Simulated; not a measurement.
## VAs$_{4}$Si$_{2}$ as a free-standing sheet: computed properties

VAs$_{4}$Si$_{2}$:
```
CELL_PARAMETERS angstrom
      3.64245     0.00000     0.00000
     -1.82123     3.15446     0.00000
      0.00000     0.00000    46.00000
ATOMIC_POSITIONS crystal
  As 0.33333 0.66667 0.39341
  Si 0.66667 0.33333 0.41748
  As 0.66667 0.33333 0.46878
  V  0.00000 0.00000 0.50000
  As 0.66667 0.33333 0.53122
  Si 0.66667 0.33333 0.58252
  As 0.33333 0.66667 0.60659
```
The run is spin-polarised; directions of the spins, atom by atom: 0 0 0 ↑ 0 0 0.
The layer is periodic in x and y and isolated along z.

Method: the unnamed program at the PBE level (PAW). Lattice and atoms are relaxed at this level; other levels are named.

Structure:

```json
{
  "In-plane lattice": "a = 3.642 Å",
  "distance_between_the_outermost_nuclei": "9.81 Å"
}
```

Electronic structure:

```json
{
 "band_gap": "0.20 eV (direct)",
 "valence_band_maximum": "at K",
 "conduction_band_minimum": "at K",
 "Ionisation potential (Kohn–Sham)": "4.98 eV",
 "Electron affinity (Kohn–Sham)": "4.78 eV",
 "Electron effective mass, in the valley at K": "0.46 mₑ",
 "Hole effective mass, in the valley at K": "0.45 mₑ"
}
```

Magnetism:

```json
{
 "magnetic_order": "ferromagnetic",
 "net_moment": "0.14 μB per atom"
}
```

Space group P-6m2 (MA2Z4 (prismatic core, outer Z over the empty site)-type). The layer was typed in or built on a layer type; whether it exists free-standing was not checked. The cell was relaxed with PBE under the symmetry of its start; whether a distortion lowers the energy is not shown. Magnetic state: ferromagnetic, chosen from 2 collinear starts compared on coarse meshes (ties went to the first, and starts can fall back to one state), not a proven ground state. Spin–orbit coupling is left out wherever it is not named.

Potentials: the later of the program's two PAW sets.
